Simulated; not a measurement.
Li$_{8}$PbO$_{6}$:
```xyz
15
Lattice="2.7206 1.5707 5.1358 -2.7206 1.5707 5.1358 0.0000 -3.1415 5.1358" Properties=species:S:1:pos:R:3 pbc="T T T"
Li     0.0000     0.0000    10.0277
Li     0.0000     0.0000     5.3796
Li    -1.8206     0.1758     8.3983
Li     1.8206    -0.1758     7.0090
Li     0.7581    -1.6646     8.3983
Li    -0.7581     1.6646     7.0090
Li     1.0625     1.4888     8.3983
Li    -1.0625    -1.4888     7.0090
Pb     0.0000     0.0000     0.0000
O      0.8096    -1.6009     6.4380
O     -0.8096     1.6009     8.9693
O      0.9816     1.5016     6.4380
O     -0.9816    -1.5016     8.9693
O     -1.7913     0.0993     6.4380
O      1.7913    -0.0993     8.9693
```

Cartesian axes are those of the cell as given.

Problem. Give the high-frequency dielectric tensor and the Born effective charge tensors of the independent atoms from DFPT, LDA in a plane-wave PAW code.

Solution. 
ε∞:
```
3.57  0.00  0.00
0.00  3.57  0.00
0.00  0.00  3.76
```
Z* of atom 1 (Li), rows: field, columns: displacement, in e:
```
 1.16   0.03   0.00
-0.03   1.16   0.00
 0.00   0.00   0.80
```
Z* of atom 3 (Li), rows: field, columns: displacement, in e:
```
 0.84   0.16   0.04
 0.20   0.99  -0.14
 0.02   0.01   1.09
```
Z* of atom 9 (Pb), rows: field, columns: displacement, in e:
```
 3.65  -0.01   0.00
 0.01   3.65   0.00
 0.00   0.00   3.59
```
Z* of atom 10 (O), rows: field, columns: displacement, in e:
```
-1.83  -0.21  -0.14
-0.23  -1.99  -0.33
-0.17  -0.28  -1.96
```

Space group R-3. The first step of the workflow began from a Materials Project structure, measured or hypothetical; the Crystallography Open Database files this formula in space group No. 148, but the cells were not matched. Whether it is the stable phase at ambient conditions was not checked. The cell was relaxed with LDA under the symmetry of its start; phonons on a q-mesh show no instability. Spin–orbit coupling is left out wherever it is not named.

Potentials: the later of the program's two PAW sets.
